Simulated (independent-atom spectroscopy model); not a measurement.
# X-ray fluorescence of TiTeSe

Material: TiTeSe, density 5.415 g/cm³ (from a DFT-relaxed cell). Calculated with the Sherman equation for a thick sample under monochromatic light: primary fluorescence only, ideal detector. Only a fixed set of main lines is modelled (Kα, Kβ; from Sc Lℓ, Lη, Lα, Lβ1-4,6,15, Lγ1-3; from Gd Mα and Mβ, which are rough), and Siegbahn partners within 80 eV are merged at their weighted mean. Lines under 1 keV or 0.3 % are left out.

Conditions: 59.54 keV photons, incidence 90°, take-off 30° from the surface.

```csv
energy (keV),assignment,relative intensity,depth (μm)
3.768,"Te Lα1,2",0.32,2.2
11.208,"Se Kα1,2",4.0,11
12.494,"Se Kβ1,3",0.80,15
27.202,Te Kα2,52.5,61
27.472,Te Kα1,100.0,63
30.978,"Te Kβ1,3",37.5,82
31.704,Te Kβ2,7.8,86
```

The depth is the 1/e sampling depth of each line in this geometry.

No peak is listed for Ti: its lines are not excited, lie outside the range or fall under the cut.
